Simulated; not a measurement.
Input file for the unnamed code:

Unnamed-code input:
```yaml
crystal:
  lattice:
    - [4.1586222441, 0.0, 0.0]
    - [0.0, 4.1586222441, 0.0]
    - [0.0, 0.0, 4.1586222441]
  atoms:
    - { symbol: Lu, position: [0.0, 0.0, 0.0] }
    - { symbol: Al, position: [0.0, 0.5, 0.5] }
    - { symbol: Al, position: [0.5, 0.0, 0.5] }
    - { symbol: Al, position: [0.5, 0.5, 0.0] }
kpoints:
  mp_grid: { grid: [10, 10, 10] }
  band_path:
    path:
      - [[0.0, 0.0, 0.0], [0.0, 0.5, 0.0], [0.5, 0.5, 0.0], [0.0, 0.0, 0.0], [0.5, 0.5, 0.5], [0.0, 0.5, 0.0]]  # Γ-X-M-Γ-R-X
      - [[0.5, 0.5, 0.5], [0.5, 0.5, 0.0]]  # R-M
    npoints: 18
hamiltonian:
  xc: r2scan
  pseudopotentials: { kind: paw }
scf:
  n_extra_bands: 8
  convergence: { dr2_threshold: 0.0000000001 }
  occupations: { method: gaussian, width: 0.1 }
checkpoint: { write: metal.run }
output:
  forces: true
  stress: true
  eigenvalues: true
  cutoff_correction: 700 eV
  dos:
    e_range: [-15.0, 12.0]
    de: 0.05
    nscf_kmesh: { grid: [15, 15, 15] }
    projected: { site_lists: { cell: [Al, Lu] } }
```

Output (shortened):

```
Lu: projections on atomic orbitals take those of the free atom [Kr 4d10] 4f14 5s2 5p6 5d1 6s2, of charge +0.00 (hamiltonian.pseudopotentials.projection_atoms) …
Pseudopotentials: kind: paw
Pseudopotential: Lu, paw, valence charge 25
Pseudopotential: Al, paw, valence charge 3
Functional definition: r2SCAN
Crystal: 4 atoms, lattice volume = 71.920 Å³
Basis set: ecut = 500 eV, 1839 PW (Γ), exchange–correlation on 128×128×128 points (64 copies of the dense FFT grid, shifted against one another)
Bands: 25, of which v1, the nominal top of the filled ones, is band 17 counted from 1 (16 counted from 0)
Symmetry: 48 space group operations
Space group: Pm-3m (ITA 221), of the structure as read, at distance tolerance 4.2e-5 Å
k-points: 56 of 1000
PAW frozen core: Lu, regenerated for the run's functional
PAW frozen core: Al, regenerated for the run's functional
Initial wavefunctions: pseudopotential atomic-orbital guess
Eigensolver: davidson
Functional: x = r2scan, c = r2scan; τ floored in thin density (d = 2e-4 eV/Å³)
SCF iter   1: F=—  HF=-16366.714499 eV  |F-HF|=—  |Δ(HF+E_count)|=         —  Δρ=7.64e-3  dr2=7.28e-2  dr2_τ=4.49e-2  ethr=1.77e-3  ⟨swp⟩=6.9  Hψ=7417  notcnv=0  defer=8
all-band conjugate gradients solve this SCF's bands
preconditioner: auto → Kerker (q_TF=auto, 2.408 Å⁻¹)
SCF iter   2: F=—  HF=-16366.772026 eV  |F-HF|=—  |Δ(HF+E_count)|=   5.75e-2  Δρ=6.11e-3  dr2=1.79e-2  dr2_τ=2.92e-3  ethr=2.14e-4  ⟨swp⟩=2.1  Hψ=3129  notcnv=0  defer=126
SCF iter   3: F=—  HF=-16366.755928 eV  |F-HF|=—  |Δ(HF+E_count)|=   1.61e-2  Δρ=3.05e-3  dr2=9.86e-3  dr2_τ=4.46e-5  ethr=5.27e-5  ⟨swp⟩=2.0  Hψ=2776  notcnv=0  defer=126
SCF iter   4: F=—  HF=-16366.754287 eV  |F-HF|=—  |Δ(HF+E_count)|=   1.64e-3  Δρ=7.98e-4  dr2=6.36e-4  dr2_τ=1.82e-5  ethr=2.90e-5  ⟨swp⟩=2.1  Hψ=2182  notcnv=0  defer=126
SCF iter   5: F=—  HF=-16366.754174 eV  |F-HF|=—  |Δ(HF+E_count)|=   1.13e-4  Δρ=1.63e-4  dr2=2.73e-5  dr2_τ=3.03e-6  ethr=1.87e-6  ⟨swp⟩=2.1  Hψ=2027  notcnv=0  defer=126
SCF iter   6: F=—  HF=-16366.754185 eV  |F-HF|=—  |Δ(HF+E_count)|=   1.12e-5  Δρ=5.56e-5  dr2=2.17e-6  dr2_τ=2.82e-7  ethr=8.04e-8  ⟨swp⟩=2.0  Hψ=2232  notcnv=0  defer=126
SCF iter   7: F=—  HF=-16366.754188 eV  |F-HF|=—  |Δ(HF+E_count)|=   2.81e-6  Δρ=1.94e-5  dr2=4.70e-7  dr2_τ=4.37e-8  ethr=6.38e-9  ⟨swp⟩=2.0  Hψ=2233  notcnv=0  defer=126
SCF iter   8: F=—  HF=-16366.754189 eV  |F-HF|=—  |Δ(HF+E_count)|=   5.14e-7  Δρ=1.01e-5  dr2=1.09e-7  dr2_τ=2.73e-10  ethr=1.38e-9  ⟨swp⟩=2.0  Hψ=2007  notcnv=0  defer=126
SCF iter  10: F=-16366.754189 eV  HF=-16366.754189 eV  |F-HF|=3.27e-11  |Δ(HF+E_count)|=   5.10e-9  Δρ=2.97e-7  dr2=5.13e-11  dr2_τ=2.72e-12  ethr=1.00e-12  ⟨swp⟩=8.8  Hψ=7890  notcnv=0
SCF 1 converged in 10 iterations: F = -16366.754189 eV  dr2 = 5.13e-11
NSCF: frozen V_eff on 110 k-points
NSCF: frozen V_eff on 120 k-points
SCF converged after 10 iterations
Free energy (F): -16366.754189 eV
Harris-Foulkes:  -16366.754189 eV  (|F-HF|=3.27e-11)
Internal energy: -16366.748856 eV  (E = F + TS)
E sigma→0 (E₀):  -16366.751523 eV
Entropy (-TS):   -0.005333 eV (-1.333 meV/atom)
Estimated correction to a cutoff of 700 eV: -0.002071 eV
Fermi energy:    11.082835 eV
--- Per-component energies (eV) ---
  E_band       = -16.410242
  E_kinetic    = 494.828428
  E_local      = -8144.766955  (includes V_loc(G=0)·N_el)
  E_nonlocal   = 596.445497
  E_hartree    = 3527.238890
  E_xc         = -327.124429
  E_vxc        = -388.847102  (∫ρ·V_xc dr)
  E_paw        = -8802.810674  (= ΣΔE_a)
  E_vpaw       = 351.916474  (= ΣTr[D̂ρ^β])
  E_aug_tail   = 0.000012  (compensation charges beyond the density's cutoff)
  E_vtau       = 19.535892  (kinetic-family band-sum trace: ∫τ·v_τ [+ j·A + Jᵃ·Aᵃ] dr)
  E_ewald      = -3711.056825
  E_core_change = 0.497199  (= ΣΔE_core)
  E_smearing   = -0.005333  (= −TS)
  E_closure    = 0.000000  (closes the sum)
  Σ components = -16366.754189   (vs F -16366.754189, Δ=0.00e0)
  [band-id]    e_kinetic+e_local+e_nonlocal+2·e_hartree+e_vxc+e_vpaw+e_augmentation_tail+e_vtau = -16.409972   (vs E_band -16.410242, Δ=2.70e-4)
--- Forces (eV/Å), atoms counted from 1 ---
  atom   1  Lu     0.00000000     0.00000000     0.00000000
  atom   2  Al     0.00000000     0.00000000     0.00000000
  atom   3  Al     0.00000000     0.00000000     0.00000000
  atom   4  Al     0.00000000     0.00000000     0.00000000
  max |Σ_I F_I| component: 0.0 eV/Å
--- Stress (GPa, compression-positive) ---
       -0.000694       0.000000       0.000000
        0.000000      -0.000694       0.000000
        0.000000       0.000000      -0.000694
  P = ⅓ Tr σ = -0.0007 GPa (-0.007 kbar)
  The stress holds the Pulay correction. Without it, at fixed plane waves, as pw.x and ABINIT print it: P = -0.0187 GPa
  The stress includes an estimate of the error left by incomplete SCF convergence (largest component -0.0001 GPa).
--- Band table (eV; the first three rows and the last of 56) ---
  k-point 0: bands = ["-46.2368", "-16.3563", "-16.3563", "-16.3563", "0.5128", "6.4316", "6.4316", "6.4316", "6.4380", "6.4380", "6.4380", "6.4642", "8.0589", "8.0589", "9.2770", "9.2770", "9.2770", "12.2887", "13.0448", "13.0448", "13.0448", "16.2297", "16.2297", "16.2297", "17.7215"]
  k-point 1: bands = ["-46.2367", "-16.3622", "-16.3558", "-16.3558", "0.6164", "6.4211", "6.4340", "6.4340", "6.4346", "6.4393", "6.4393", "6.4635", "7.4207", "8.1375", "9.2637", "9.2637", "9.6558", "12.7560", "12.8849", "12.8849", "13.0951", "15.3732", "16.6043", "16.6043", "17.8435"]
  k-point 2: bands = ["-46.2364", "-16.3778", "-16.3545", "-16.3545", "0.9232", "6.1724", "6.4266", "6.4372", "6.4372", "6.4463", "6.4463", "6.4616", "6.5309", "8.3643", "9.2225", "9.2225", "10.2786", "12.5919", "12.5919", "13.2352", "13.8069", "14.1543", "17.4339", "17.4339", "18.0506"]
  k-point 55: bands = ["-46.2342", "-16.4010", "-16.4010", "-16.4010", "5.8642", "5.8642", "5.8642", "6.0677", "6.4504", "6.4504", "6.4504", "6.4626", "6.4626", "6.4626", "6.8291", "8.1868", "8.1868", "8.1868", "11.6421", "15.5781", "15.5781", "17.6770", "17.6770", "17.6770", "21.9312"]
  band table: 25 of 25 bands, residual norms ≤ 1.0e-3 eV
```

Cost: roughly 30 core-seconds on shared cores.

The workflow started from a Materials Project entry (that database holds measured and hypothetical structures alike); the Crystallography Open Database copy checked does not list it. The cell is LuAl₃ in the ordered AuCu₃-type structure. Whether it is the stable phase at ambient conditions was not checked. The cell was relaxed with r²SCAN under the symmetry of its start; whether a distortion lowers the energy is not shown. Scalar-relativistic: spin–orbit coupling is off unless named, which matters more the heavier the elements.

Potentials: the later of the program's two PAW sets.

The unnamed code is a plane-wave DFT program.
